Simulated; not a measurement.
According to r²SCAN in a plane-wave PAW code, Si in the hcp (Mg type) structure (P6_3/mmc) relaxes to a = 2.640 Å, c = 4.558 Å. Si has 12 nearest neighbours from 2.64 Å (anticuboctahedral).

Electronic character: metallic (no gap).

The bulk modulus is 91.3 GPa.

The start of the workflow was typed in or built on a structure type; the Crystallography Open Database copy checked does not list it. It is not the phase usual at ambient conditions (space group No. 227). The r²SCAN relaxation kept the symmetry of its start; its stability against distortions is not shown here. On the denser mesh and wider smearing of the elastic run this cell carries a stress of 0.3 GPa.

Potentials: the earlier of the program's two PAW sets. The files were generated under PBE; for other functionals the program regenerates the frozen cores, and for LDA and PBEsol the local potential too.
